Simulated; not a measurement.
**Mixing Eu and La in the structure of EuGaSi**

All numbers are calculated (PBE, collinear spin where a start has a moment, no spin-orbit coupling; PAW set soft_2, 420 eV, k-mesh 6×6×4), not measured.

End member EuGaSi, relaxed:

```
Eu Ga Si
1.0
     6.26008   -3.61426    0.00000
    -6.26008   -3.61426    0.00000
     0.00000    0.00000   -8.78034
Eu Ga Si
6 6 6
Direct
  0.66667 0.33333 0.50000
  0.66667 0.33333 0.00000
  0.00000 0.00000 0.50000
  0.00000 0.00000 0.00000
  0.33333 0.66667 0.50000
  0.33333 0.66667 0.00000
  0.00000 0.33333 0.25000
  0.00000 0.33333 0.75000
  0.33333 0.00000 0.25000
  0.33333 0.00000 0.75000
  0.66667 0.66667 0.25000
  0.66667 0.66667 0.75000
  0.33333 0.33333 0.25000
  0.33333 0.33333 0.75000
  0.66667 0.00000 0.25000
  0.66667 0.00000 0.75000
  0.00000 0.66667 0.25000
  0.00000 0.66667 0.75000
```

The end members, relaxed in this structure: Eu: 22.07 Å³ an atom; La: 22.58 Å³ an atom. The 6 Eu sites of a small cell are then shared in one or more ways, and cell and atoms relax.

| sites taken | mixing energy (meV a mixed site) | volume (Å³ an atom) | volume over the mean of the ends (%) | moment (μB) |
| --- | --- | --- | --- | --- |
| 3 Eu, 3 La | -1.9 | 22.28 | -0.2 | 20.8 |

Mixing costs or gains less than 20 meV a site, which is within the noise of k mesh and relaxation, so the sign isn't settled. Ideal mixing entropy is worth up to 18 meV a site at 300 K and 60 meV at 1000 K, so the crystal should mix when hot. The end members were relaxed in their own small cells and meshes; in the cell and mesh used here they stand at 0.03 and -0.12 GPa, so excess volumes under about 1 % aren't settled.

One relaxed mixed cell (LaEuGa2Si2):

```
mixed
1.0
     6.2846   -3.6279    0.0002
    -6.2849   -3.6284   -0.0003
    -0.0003   -0.0001   -8.7937
Eu La Ga Si
3 3 6 6
Direct
  0.6657 0.3326 0.5000
  0.6655 0.3324 0.0001
  0.3322 0.6658 0.0001
  0.9989 0.9990 0.5001
  0.9990 0.9992 0.0001
  0.3322 0.6656 0.5001
  0.9979 0.3337 0.2465
  0.9979 0.3336 0.7526
  0.3344 0.0001 0.2474
  0.3344 0.0001 0.7526
  0.6644 0.6637 0.2471
  0.6644 0.6636 0.7536
  0.3306 0.3316 0.2498
  0.3305 0.3315 0.7504
  0.6665 0.9983 0.2498
  0.6664 0.9982 0.7507
  0.9998 0.6675 0.2498
  0.9997 0.6674 0.7503
```

Caveats: 4f shell without a U, which puts 4f levels too near the Fermi level; open f or d shells may hold a state above the lowest; state may not be the lowest; a small cell repeats its arrangement periodically, so this isn't a truly random crystal; the end members kept the symmetry of the structure while the mixed cells were free to distort, which can lower these; an end member made by putting another element on the site need not exist, and other phases weren't compared.

Wall times, where recorded: PBE cell relaxation (3 runs, 3 to 18 atoms), 11 s to 17 min each; PBE single point (2 runs, 18 atoms), 16 to 93 s each. They ran on 8 threads of Intel Xeon Platinum 8259CL (Skylake/Cascade Lake). Launch command: `dft run input.yaml --threads 8 --pin off --max-ram 14336MiB --backend cpu --events-out ev --progress --plain --runs-dir out`. The times give a sense of scale, and aren't a controlled comparison. The hosts were shared, so the times are rough. The program was a development build.
